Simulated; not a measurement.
Computed properties of MgSe

MgSe:
```yaml
crystal:
  lattice:
    - [4.17184, 0.00000, 0.00000]
    - [-2.08592, 3.61292, 0.00000]
    - [0.00000, 0.00000, 6.71487]
  atoms:
    - { symbol: Mg, position: [0.66667, 0.33333, 0.49778] }
    - { symbol: Mg, position: [0.33333, 0.66667, 0.99778] }
    - { symbol: Se, position: [0.66667, 0.33333, 0.87722] }
    - { symbol: Se, position: [0.33333, 0.66667, 0.37722] }
```

Space group P6_3mc (No. 186), wurtzite; conventional cell a = b = 4.1718 Å, c = 6.7149 Å, α = β = 90.00°, γ = 120.00°.

Method: plane-wave PAW LDA. The cell and atoms are relaxed at this level. Other levels are named where they apply.

**Cell and energy**

```json
{
 "volume_per_atom": "25.30 Å³",
 "density": "3.39 g/cm³",
 "Formation energy from the elements (no fitted shifts)": "-1.24 eV/atom"
}
```

**Electronic structure**

```json
{
 "band_gap": "2.55 eV (direct)",
 "valence_band_maximum": "at Γ",
 "conduction_band_minimum": "at Γ",
 "electron_effective_mass": "0.18, 0.19, 0.19 mₑ (principal values)",
 "hole_effective_mass": "0.17, 3.1, 3.1 mₑ (principal values)"
}
```

**Mechanics**

```json
{
 "Bulk modulus (Birch–Murnaghan fit)": "50.6 GPa",
 "Pressure derivative B′": "4.0",
 "Elastic constants (relaxed ions, GPa)": "C11 = 72.9, C12 = 43.6, C13 = 37.8, C33 = 72.6, C44 = 14.1",
 "mechanical_stability": "stable (all eigenvalues of C positive)",
 "hill_bulk_and_shear_moduli": "50.7 and 15.1 GPa",
 "Young's modulus": "41.3 GPa",
 "Poisson's ratio": "0.36",
 "debye_temperature_from_the_elastic_constants": "241 K",
 "Piezoelectric stress constants (proper, relaxed ions, C/m²)": "e15 = e24 = -0.16, e31 = e32 = -0.22, e33 = 0.51"
}
```

**Dielectric response**

```json
{
  "Electronic dielectric constant ε∞ (DFPT)": "4.75 (xx = yy), 4.89 (zz)",
  "Static dielectric constant ε0 (ions relaxed, cell fixed)": "7.04 (xx = yy), 7.64 (zz)",
  "Born charges (a third of the trace)": "Mg +1.89, Se -1.89 e",
  "Largest static χ(2) component": "4.5 pm/V"
}
```

**Phonons**

```json
{
 "Highest zone-centre frequency (without LO–TO term)": "296 cm⁻¹",
 "zone_centre_stability": "no imaginary mode at Γ",
 "dynamical_stability_on_the_path": "stable (no imaginary branch)",
 "zero_point_energy": "35.3 meV/atom",
 "Vibrational entropy at 300 K": "33.1 J/(K·mol of atoms)"
}
```

The workflow started from a Materials Project entry (that database holds measured and hypothetical structures alike); the Crystallography Open Database copy checked does not list it. COD files the formula under space group No. 225. Whether it is the stable phase at ambient conditions was not checked. The cell was relaxed with LDA under the symmetry of its start. Signs of piezoelectric constants follow the polarity of the cell as given. The references are the lowest solids computed at this level, not always the standard phases. Spin–orbit coupling is left out wherever it is not named.

Potentials: the earlier of the program's two PAW sets. The files were generated under PBE; for other functionals the program regenerates the frozen cores, and for LDA and PBEsol the local potential too.
